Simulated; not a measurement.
SrCd2P2 in space group P-3m1 (No. 164; Sr on 1a, Cd on 2d, P on 2d), the unnamed program at the PBEsol level (PAW). The conduction-band minimum lies at Γ, with 1 equivalent valley. Second derivatives d²E/dk² of the lowest band at one valley (eV·Å²), along Cartesian directions:

```json
[
 {"direction": "[100]", "d²E/dk²": "95.66"},
 {"direction": "[010]", "d²E/dk²": "95.66"},
 {"direction": "[001]", "d²E/dk²": "58.11"},
 {"direction": "[110]", "d²E/dk²": "95.66"},
 {"direction": "[101]", "d²E/dk²": "77.14"},
 {"direction": "[011]", "d²E/dk²": "77.14"}
]
```

Task: Find the principal effective masses, the density-of-states mass and the conductivity mass.

Result: Off-diagonal terms follow from H_xy = H[110] − (H_xx + H_yy)/2, and m*/mₑ = 7.620 eV·Å² over each eigenvalue: 0.080, 0.080, 0.13. One valley's DOS mass (m₁m₂m₃)^(1/3) = 0.094, conductivity mass 3/(Σ 1/mᵢ) = 0.092 mₑ.

Task: What effective density of states Nc follows at 300 K for parabolic valleys?

Result: Nc = 2.509e19 × 1 × (0.094)^(3/2) ≈ 7.2e17 cm⁻³.

The workflow started from a Materials Project entry (that database holds measured and hypothetical structures alike); the Crystallography Open Database copy checked does not list it. Whether it is the stable phase at ambient conditions was not checked. The cell was relaxed with PBEsol under the symmetry of its start; its stability against distortions is not shown here. Scalar-relativistic: spin–orbit coupling is off unless named, which matters more the heavier the elements.

Potentials: the later of the program's two PAW sets.

Edges and masses are those of Kohn–Sham bands, whose gap is no quasiparticle gap.
